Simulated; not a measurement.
Relaxed-ion elastic tensor of Cs3Sb in space group Fm-3m (No. 225; Cs on 8c, Cs on 4b, Sb on 4a) in GPa (Voigt order), plane-wave PAW r²SCAN; density 4.41 g/cm³, 48.98 Å³ per atom.

```
13.6  10.8  10.8   0.0   0.0   0.0
10.8  13.6  10.8   0.0   0.0   0.0
10.8  10.8  13.6   0.0   0.0   0.0
 0.0   0.0   0.0  11.0   0.0   0.0
 0.0   0.0   0.0   0.0  11.0   0.0
 0.0   0.0   0.0   0.0   0.0  11.0
```

Q: Is the crystal mechanically stable?

A: Yes: the smallest eigenvalue of C is 2.8 GPa.

Q: Work out the Voigt, Reuss and Hill averages.

A: K_V = 11.7, K_R = 11.7, K_H = 11.7; G_V = 7.2, G_R = 2.9, G_H = 5.0 GPa.

Q: Give Young's modulus, Poisson's ratio, Pugh's ratio and the universal anisotropy index.

A: E = 9KG/(3K + G) = 13.2 GPa; ν = 0.31; K/G = 2.34 (ductile by the Pugh limit of 1.75); A_U = 5G_V/G_R + K_V/K_R − 6 = 7.35.

Q: Estimate the sound speeds and the Debye temperature.

A: v_l = √((K + 4G/3)/ρ) = 2040 m/s, v_t = √(G/ρ) = 1070 m/s, mean 1190 m/s; Θ = (h/k)(3n/4πV)^(1/3) v_m = 97.2 K.

Q: Give the Zener ratio and Young's modulus along [100], [110] and [111].

A: A = 2C44/(C11 − C12) = 8.00; 1/E = S11 − 2(S11 − S12 − S44/2)Γ with Γ = 0, 1/4, 1/3 gives 4.0, 10.8, 25.2 GPa.

Q: Solve the Christoffel equation for the three sound speeds along [100], [110], [111].

A: Eigenvalues of C_ijkl n_j n_l equal ρv². In km/s, slowest first: [100] 1.58, 1.58, 1.75; [110] 0.56, 1.58, 2.29; [111] 1.02, 1.02, 2.45.

The first step of the workflow began from a Materials Project structure, measured or hypothetical; the Crystallography Open Database copy checked does not list it. Whether it is the stable phase at ambient conditions was not checked. Symmetry was held in the r²SCAN relaxation; of distortions, only those at the zone centre were tested. Spin–orbit coupling is left out wherever it is not named.

Potentials: the later of the program's two PAW sets.
